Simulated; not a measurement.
ZrS$_{2}$:
```xyz
3
Lattice="3.6804 0.0000 0.0000 -1.8402 3.1873 0.0000 0.0000 0.0000 5.9335" Properties=species:S:1:pos:R:3 pbc="T T T"
Zr     0.0000     0.0000     0.0000
S      0.0000     2.1249     1.4383
S      1.8402     1.0624     4.4951
```

Relaxed with r²SCAN+D4. Special points in fractions of this cell's reciprocal vectors: Γ (0.000, 0.000, 0.000); M (0.500, 0.000, 0.000); K (0.333, 0.333, 0.000); A (0.000, 0.000, 0.500); L (0.500, 0.000, 0.500); H (0.333, 0.333, 0.500).

### Question
List the band energies nearest the valence-band maximum at these points for r²SCAN+D4 with spin–orbit coupling in a plane-wave PAW code.

### Answer
In eV from the valence-band maximum; about four levels below and three above (degenerate sets whole), none deeper than 8.9 eV; points with the same levels are listed once.

| k | below | above |
|---|---|---|
| Γ | -0.12 -0.12 -0.02 -0.02 | 1.84 1.84 1.84 1.84 |
| M | -1.85 -1.85 -1.32 -1.32 | 1.42 1.42 3.57 3.57 |
| K | -2.11 -2.11 -1.51 -1.51 | 2.49 2.49 3.46 3.46 |
| A | -0.33 -0.33 -0.25 -0.25 | 1.81 1.81 1.81 1.81 |
| L | -1.09 -1.09 -0.83 -0.83 | 1.25 1.25 3.56 3.56 |
| H | -1.87 -1.87 -1.86 -1.86 | 2.61 2.61 3.20 3.20 |

Space group P-3m1 (CdI2 type). The cell was relaxed with r²SCAN+D4 under the symmetry of its start. No spin polarisation was allowed.

Potentials: the later of the program's two PAW sets.
